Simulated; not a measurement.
# Relaxing zincblende-structured CmSb

Level of theory: DFT, PBE+U (U_eff = 4 eV on Cm 5f), scalar-relativistic, collinear spin; plane waves to 420 eV with PAW datasets, 6×6×3 k-mesh, Gaussian smearing of 0.05 eV; PAW files: the program's generated set soft_2.

This is a trial structure: such lanthanide and actinide compounds mostly take the rock-salt structure.

The first cell:

```cif
data_structure
_symmetry_space_group_name_H-M 'P 1'
_symmetry_Int_Tables_number 1
_cell_length_a 5.0176
_cell_length_b 5.0176
_cell_length_c 5.0176
_cell_angle_alpha 60.000
_cell_angle_beta 60.000
_cell_angle_gamma 60.000
_cell_volume 89.33
loop_
_atom_site_label
_atom_site_type_symbol
_atom_site_fract_x
_atom_site_fract_y
_atom_site_fract_z
_atom_site_occupancy
Cm1 Cm 0.00000 0.00000 0.00000 1
Sb1 Sb 0.25000 0.25000 0.25000 1
```

Moments typed, the run going on from the state of an earlier one (μB, in the order of the atoms): 7.0, 0.0.

The steps in volume:

```csv
run,level,k-mesh,kind,V (Å³/atom),P (GPa),E − E(final) (meV/atom),gap on the mesh (eV),largest moment (μB)
1,PBE+U,6×6×6,fixed cell,44.66,0.2,8.4,1.15,6.91
2,PBE+U,6×6×6,fixed cell,44.84,0.0,8.2,1.15,6.91
3,PBE+U,6×6×3,"shape and atoms relaxed, volume fixed, new magnetic order",44.84,0.0,0.0,1.24,6.96
4,PBE+U,6×6×3,"shape and atoms relaxed, volume fixed, new magnetic order",45.02,-0.1,0.1,1.24,6.96
5,PBE+U,6×6×3,"shape and atoms relaxed, volume fixed, new magnetic order",44.88,0.0,0.0,1.24,6.96
```

Cell and atoms are those of this level's equilibrium.

The final structure (symmetry read at 0.01 Å). Symmetry: F-43m, No. 216, cubic system. The conventional cell has a = 7.108 Å, b = 7.108 Å, c = 7.108 Å, α = 90.00°, β = 90.00°, γ = 90.00°. Cm (site symmetry -43m) has 4 Sb at 3.08 Å as nearest neighbours. Sb (site symmetry -43m) has 4 Cm at 3.08 Å as nearest neighbours. (Neighbours are counted to 15 % beyond the shortest distance.)

- Of 6 converged starts of the open shells, 6 reached the lowest state found.
- Among 5 magnetic starts the lowest energy, to 0.5 meV/atom, came from: antiferromagnetic, doubled cell, propagation vector (0, 1/2, 1/2). The next state (antiferromagnetic, doubled cell, propagation vector (0, 0, 1/2)) lies 2.4 meV/atom higher.
- At the final geometry the gap, band path included, is 1.22 eV and the site spin moments are Cm 6.96, -6.96 μB.
- The equation of state gives B0 = 35 GPa and B0′ = 4.1.
- The runs in the table took roughly 6 core-minutes.

**What lies behind the numbers.**

Formal charges Cm³⁺, Sb³⁻ leave Cm³⁺ with an open 5f⁷ shell. A part-filled shell gives a gap only if something splits it: here on each such atom exchange fills one spin channel and leaves the other empty, so the half-filled shell acts almost as a closed one, and the gap is 1.22 eV.

Hund's first rule gives Cm³⁺ with 7 f electrons 7 unpaired spins, a spin moment of 7 μB; the run has 6.96 μB on Cm (atomic spheres) and 7.05 f electrons on orthogonalised orbitals. The moment is close to the ion's, so in this run the shell is localised and nearly fully polarised.

Bader charges against formal ones: Cm +1.41 (+3), Sb −1.41 (−3). The cations give up 47 % of the formal charge; Bader charges stay under formal ones because the anions' density reaches into the cations' basins, the more so the higher the formal charge and the softer the anion.

These numbers lack spin–orbit coupling. The run wasn't fully tested for a lower electronic state. Site moments are of spin, integrated over atomic spheres.
